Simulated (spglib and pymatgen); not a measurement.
Space group R-3m, hexagonal axes (No. 166); a = 3.333 Å, b = 3.333 Å, c = 24.916 Å, α = 90.00°, β = 90.00°, γ = 120.00°

```csv
atom,site,symmetry,x,y,z
Al,6c,3m,0.0000,0.0000,0.1301
Al,6c,3m,0.0000,0.0000,0.2935
C,6c,3m,0.0000,0.0000,0.2167
C,3a,-3m,0.0000,0.0000,0.0000
```

Q: How many optical modes are there at Γ, of which symmetry, and which show in IR and Raman spectra?

A: Point group -3m, 7 atoms in the primitive cell, 21 modes. Γ = 3A1g + 3Eg + 4A2u + 4Eu. Acoustic: A2u + Eu. IR active: 3A2u + 3Eu. Raman active: 3A1g + 3Eg. Silent: none. (Labels as in phonopy's character tables, standard setting.)

Structure: Materials Project mp-1591, relaxed with DFT. By spglib and pymatgen, symprec 0.01 Å.
